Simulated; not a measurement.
NbC:
```cif
data_CNb
_chemical_formula_sum 'Nb1 C1'
_space_group_name_H-M_alt 'P 1'
_space_group_IT_number 1
_cell_length_a 3.16903
_cell_length_b 3.16903
_cell_length_c 3.16903
_cell_angle_alpha 60.000
_cell_angle_beta 60.000
_cell_angle_gamma 60.000
loop_
_space_group_symop_operation_xyz
  'x, y, z'
loop_
_atom_site_label
_atom_site_type_symbol
_atom_site_fract_x
_atom_site_fract_y
_atom_site_fract_z
_atom_site_occupancy
Nb1 Nb 0.00000 0.00000 0.00000 1
C1 C 0.50000 0.50000 0.50000 1
```

Relaxed with r²SCAN.

Q: Tabulate the valence density and the electron localisation function along the shortest Nb–C contact (2.24 Å), r²SCAN in a plane-wave PAW code.

A: 

```csv
distance from Nb (Å),density (e/Å³),ELF
0.22,4.89,0.32
0.34,5.17,0.58
0.45,4.81,0.73
0.56,3.87,0.78
0.67,2.72,0.74
0.78,1.71,0.60
0.90,1.04,0.39
1.01,0.69,0.24
1.12,0.56,0.23
1.23,0.56,0.38
1.34,0.64,0.60
1.46,0.80,0.74
1.57,1.02,0.77
1.68,1.28,0.73
1.79,1.52,0.61
1.90,1.67,0.38
2.02,1.70,0.15
```

The density is the valence pseudo-density with augmentation charge, so density and ELF within about 1 Å of a nucleus are not all-electron values.

Space group Fm-3m (rock salt). The cell was relaxed with r²SCAN under the symmetry of its start; of distortions, only those at the zone centre were tested. The run is not spin-polarised.

Potentials: the later of the program's two PAW sets.
